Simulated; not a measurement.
# Ac3Sn (antiAuCu3 structure)

Method: PBEsol, scalar-relativistic; no spin polarisation; PAW, 600 eV, 6×6×6 k-mesh, Gaussian smearing of 0.05 eV; PAW files: the program's generated set soft_2.

Space group Pm-3m (No. 221). a = 5.215 Å, b = 5.215 Å, c = 5.215 Å, α = 90.00°, β = 90.00°, γ = 90.00°
| atom | site | symmetry | x | y | z |
| --- | --- | --- | --- | --- | --- |
| Ac | 3c | 4/mm.m | 0.0000 | 0.5000 | 0.5000 |
| Sn | 1a | m-3m | 0.0000 | 0.0000 | 0.0000 |

This is a trial structure made by placing the elements on a prototype's sites, so it needn't be the stable form.

Q: Which orbitals carry the states at the Fermi level, and how many states are there?

A: Within 0.1 eV of it: Ac 6d 74 %, Ac 5f 11 % (shares among the projected shells; no valence p shell of Ac is among them). The density of states at the Fermi level is about 4.7 states/eV per cell, averaged over 0.3 eV.

Density of states (tetrahedra, averaged over 0.3 eV; states/eV per cell of 4 atoms; energy in eV from the Fermi level):

| E (eV) | DOS |
| --- | --- |
| -3.40 | 0.03 |
| -3.10 | 0.66 |
| -2.80 | 3.40 |
| -2.50 | 1.55 |
| -2.20 | 1.08 |
| -1.90 | 5.42 |
| -1.60 | 3.94 |
| -1.30 | 5.90 |
| -1.00 | 3.05 |
| -0.70 | 2.88 |
| -0.40 | 4.37 |
| -0.10 | 5.21 |
| 0.20 | 3.62 |
| 0.50 | 3.19 |
| 0.80 | 4.22 |
| 1.10 | 6.45 |
| 1.40 | 4.50 |
| 1.70 | 2.78 |
| 2.00 | 5.16 |
| 2.30 | 4.22 |

With 77 valence electrons in the calculation's cell and no magnetic order, the bands, two electrons each, can't all be full or empty: band theory demands a metal.

Scalar-relativistic only: spin–orbit splittings of the heavy atoms' levels are missing.

Run time: the PBEsol single point behind this (4 atoms in its input) took 19 s (wall time) on 4 threads (processor not recorded). The program was a development build.
